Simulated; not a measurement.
SiCO₄ (I-4) was relaxed and computed twice (plane waves, PAW), once with PBE and once with r²SCAN.

```json
[
 {"": "cell", "run 1": "a = b = 4.3558 Å, c = 6.5510 Å, α = β = γ = 90.00°", "run 2": "a = b = 4.4274 Å, c = 6.6007 Å, α = β = γ = 90.00°"},
 {"": "gap (eV)", "run 1": "7.90", "run 2": "6.89"},
 {"": "ΔH_f (eV/atom)", "run 1": "-1.92", "run 2": "-1.78"},
 {"": "B₀ by P(V) fit (GPa)", "run 1": "70.5", "run 2": "65.3"},
 {"": "electron conductivity mass (mₑ)", "run 1": "0.54", "run 2": "0.56"}
]
```

Q: Which run used which functional?

A: Run 1 is r²SCAN, run 2 is PBE.

Typed or built starts, not in the databases checked: SiCO4, I-4 (Si on 2a, C on 2c, O on 8g). All cells were relaxed under the symmetry of their starts (and spin orders); stability against distortions was not tested throughout.

Potentials: the earlier of the program's two PAW sets.

The program is a plane-wave DFT code.

Formation energies count from the lowest solids of the elements computed at the same level, not from gases.
